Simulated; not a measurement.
An input:

Input:
```yaml
crystal:
  lattice:
    - [2.8410920321, 0.0, 0.0]
    - [0.0, 2.8410920321, 0.0]
    - [0.0, 0.0, 2.8410920321]
  atoms:
    - { symbol: Mn, position: [0.0, 0.0, 0.0] }
    - { symbol: Co, position: [0.5, 0.5, 0.5] }
kpoints:
  mp_grid: { grid: [14, 14, 14] }
  band_path:
    path:
      - [[0.0, 0.0, 0.0], [0.0, 0.5, 0.0], [0.5, 0.5, 0.0], [0.0, 0.0, 0.0], [0.5, 0.5, 0.5], [0.0, 0.5, 0.0]]  # Γ-X-M-Γ-R-X
      - [[0.5, 0.5, 0.5], [0.5, 0.5, 0.0]]  # R-M
    npoints: 18
hamiltonian:
  xc: r2scan
  pseudopotentials: { kind: paw }
magnetization: { spin_polarized: true }
scf:
  n_extra_bands: 11
  convergence: { dr2_threshold: 0.0000000001 }
  occupations: { method: gaussian, width: 0.1 }
checkpoint: { write: metal.run }
output:
  forces: true
  stress: true
  eigenvalues: true
  cutoff_correction: 700 eV
  dos:
    e_range: [-15.0, 12.0]
    de: 0.05
    nscf_kmesh: { grid: [22, 22, 22] }
    projected: { site_lists: { cell: [Co, Mn] } }
```

Q: How many symmetry operations and irreducible k-points will the run report?

A: 48 operations, 120 of 2744 k-points.

Q: With a cutoff of 500 eV, how many plane waves at Γ?

A: 587.

It took around 60 core-seconds (rough) on shared server cores.

Space group Pm-3m (CsCl type). The first step of the workflow began from a Materials Project structure, measured or hypothetical; the Crystallography Open Database copy checked does not list it. With Mn and Co taken as one species the cell has the higher symmetry Im-3m, so it may be an ordered model of a mixed-site phase. Its standing as an ambient phase is unchecked. The r²SCAN relaxation kept the symmetry of its start; its stability against distortions is not shown here. The run started spin-polarised, from site moments left out of the input above. The final state is ferromagnetic, chosen from 5 collinear starts compared on coarse meshes (ties went to the first, and starts can fall back to one state), not a proven ground state. Other orbital occupations within this spin state were not tried.

Potentials: the later of the program's two PAW sets.

The program is a plane-wave DFT code.
